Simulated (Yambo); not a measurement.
Yambo run on ZnO (zinc blende, space group F-43m, No. 216). The wavefunctions are PBE (Quantum ESPRESSO, PseudoDojo norm-conserving, 84 Ry, no spin-orbit coupling) ones on a 6×6×6 mesh (13 occupied bands); a = b = c = 3.2234 Å, α = β = γ = 60.00°.

Yambo input:

```
rim_cut
gw0
dyson
el_el_corr
HF_and_locXC
ppa
em1d
RandQpts= 1000000
RandGvec= 1 Ry
EXXRLvcs= 84 Ry
VXCRLvcs= 336 Ry
Chimod= "HARTREE"
% BndsRnXp
 5 | 40 |
%
NGsBlkXp= 10 Ry
% LongDrXp
 1.0 | 1.0 | 1.0 |
%
PPAPntXp= 27.2114 eV
% GbndRnge
 1 | 40 |
%
GTermKind= "BG"
DysSolver= "n"
ExtendOut
% QPkrange
 1 | 1 | 13 | 14 |
%
```

k points by index: 1 = Γ.

The o-*.qp file then holds:

```
#    K-point    Band    Eo [eV]    E [eV]    E-Eo [eV]    Vxc [eV]    Vnlxc [eV]    Sc|Eo [eV]    Sc|E [eV]    dSc/dw|Eo [eV]    Re(Z)    Im(Z)
#
    1    13    0.000000    -0.726663    -0.726663    -25.10474    -30.77936    4.741415    4.947958    -7.733049    0.778702    -0.001299
    1    14    0.759504    1.084567    0.325063    -12.59174    -9.063939    -3.134967    -3.202733    -5.671584    0.827521    -0.001056
```
(The two width columns are left out.) Convergence of these settings isn't established.

Geometry of the Materials Project entry, not relaxed at this level.

This is not the ordinary phase of the substance.
